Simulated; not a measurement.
GaP (zinc blende), relaxed and computed with several functionals (plane waves, PAW).

| functional | a (Å) | gap (eV) | ΔH_f (eV/atom) | B₀ by P(V) fit (GPa) | K_Hill (GPa) | G_Hill (GPa) | ε∞ | ε0 | highest Γ mode, no LO–TO term (cm⁻¹) | electron conductivity mass (mₑ) | Θ_D (K) |
|---|---|---|---|---|---|---|---|---|---|---|---|
| r²SCAN | 5.451 | 1.84 | -0.53 | 87.6 | 87.8 | 57.9 | 9.36 | 11.4 | 360 | 0.30 | 453 |
| LDA | [?] | [?] | [?] | [?] | [?] | [?] | [?] | [?] | [?] | [?] | [?] |
| PBE | 5.506 | 1.58 | -0.43 | 76.6 | 76.8 | 51.3 | 10.6 | 12.9 | 345 | 0.10 | 428 |

Question: What belongs in the gaps?

Answer: 
- LDA, a (Å): 5.391
- LDA, gap (eV): 1.38
- LDA, ΔH_f (eV/atom): -0.41
- LDA, B₀ by P(V) fit (GPa): 89.9
- LDA, K_Hill (GPa): 90.1
- LDA, G_Hill (GPa): 56.0
- LDA, ε∞: 10.6
- LDA, ε0: 12.5
- LDA, highest Γ mode, no LO–TO term (cm⁻¹): 365
- LDA, electron conductivity mass (mₑ): 0.30
- LDA, Θ_D (K): 444

All cells were relaxed under the symmetry of their starts (and spin orders); stability against distortions was not tested throughout. Scalar-relativistic: spin–orbit coupling is off unless named, which matters more the heavier the elements.

Potentials: the later of the program's two PAW sets.

The program is a plane-wave DFT code.

Formation energies count from the lowest solids of the elements computed at the same level, not from gases.
